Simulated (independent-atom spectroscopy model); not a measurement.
LiSiNO: microprobe k-ratios

Material: LiSiNO, density 2.773 g/cm³ (from a DFT-relaxed cell). k-ratios are calculated against notional pure-element standards by Monte Carlo with 8000 tracks; absorption is included, secondary fluorescence is not, and H to Be give no line. Absorption of lines under 1 keV comes from tables that are poor there, so their k-ratios are uncertain by tens of per cent; lines near an edge of the matrix are ill-defined too.

Beam 15 keV at normal incidence, take-off angle 52.5°.

```
 line  mass share (%)  k-ratio  k / mass fraction  escaping fraction  mean depth (nm)
Si Kα            43.2    0.386               0.89               0.88              690
 N Kα            21.5   0.0770               0.36               0.22              770
 O Kα            24.6   0.0848               0.34               0.24              760
```

Run: 0.55 s of CPU time on 1 thread of Intel(R) Xeon(R) Processor @ 2.60GHz (shared host), peak memory 0.87 GiB. The time includes the standards where they had not yet been cached.
